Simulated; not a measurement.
## How far is this In₅Sb from the hull?

Method: DFT PBE, scalar-relativistic, plane waves, PAW. All cells share a 420 eV cutoff and Γ-centred k meshes spaced about 0.3 Å⁻¹ or finer (0.25 for metals, 2π included). No spin polarisation.

The zero of energy is the elements' standard structures at the same level; no fitted shifts are applied.

All energies are static (0 K, no zero-point motion). These runs have no spin–orbit coupling, which can matter for Sb.

The competitors are the elements and 5 reference phases of this chemical system (from databases or known types: In2Sb, In3Sb, In5Sb3, InSb, InSb3), relaxed at the same level; other known phases may be missing.

The candidate was reached from: a cell proposed by chemical analogy.

```
In Sb
1.0
     3.35189    0.00000    0.00000
     0.00000    3.35189    0.00000
     0.00000    0.00000   14.86699
In Sb
5 1
Direct
  0.50000 0.50000 0.16624
  0.00000 0.00000 0.33561
  0.50000 0.50000 0.83376
  0.00000 0.00000 0.66439
  0.50000 0.50000 0.50000
  0.00000 0.00000 0.00000
```

The lowest competing mixture at this composition:

```
phase      space group   source  share of atoms  ΔE_f (eV/atom)
   In                -  element          0.6667         -0.0017
 InSb  F-43m (No. 216)      COD          0.3333          -0.128
```

The lowest database cell of In (-0.0017) lies slightly below the reference, hence the non-zero entry.

Problem. What are the hull's energy here, the candidate's formation energy and its margin?

Solution. The hull lies at -0.044 eV/atom, the weighted sum of the last column. The candidate has 0.012 eV/atom, which is 56 meV/atom above it. The candidate matches no cell in the subsets of the Crystallography Open Database and the Materials Project at hand. It is metastable at best. Phonons aren't part of this comparison.
